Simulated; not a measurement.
An elastic tensor (GPa, Voigt order, standard axes) from DFT-r²SCAN with PAW potentials:

|  | 1 | 2 | 3 | 4 | 5 | 6 |
|---|---|---|---|---|---|---|
| 1 | 197 | 49.7 | 49.7 | 0.0 | 0.0 | 0.0 |
| 2 | 49.7 | 197 | 49.7 | 0.0 | 0.0 | 0.0 |
| 3 | 49.7 | 49.7 | 197 | 0.0 | 0.0 | 0.0 |
| 4 | 0.0 | 0.0 | 0.0 | -24.1 | 0.0 | 0.0 |
| 5 | 0.0 | 0.0 | 0.0 | 0.0 | -24.1 | 0.0 |
| 6 | 0.0 | 0.0 | 0.0 | 0.0 | 0.0 | -24.1 |

**Question.** Which compound is it?
(A) BAs, rock salt
(B) ZrAg, rock salt
(C) WC, rock salt
(D) PtC, rock salt

**Answer.** B, ZrAg, rock salt

Space group Fm-3m (rock salt). The start of the workflow was typed in or built on a structure type; neither database checked (COD, Materials Project) lists it. COD files the formula under space group No. 129. Whether it is the stable phase at ambient conditions was not checked. The cell was relaxed with r²SCAN under the symmetry of its start. At this level the phase is mechanically unstable. The run is not spin-polarised. Its formation energy is positive at this level. As this level gives no gap, shear constants depend on the k-mesh and smearing (Fermi–Dirac, 0.1 eV here).

Potentials: the earlier of the program's two PAW sets. The files were generated under PBE; for other functionals the program regenerates the frozen cores, and for LDA and PBEsol the local potential too.
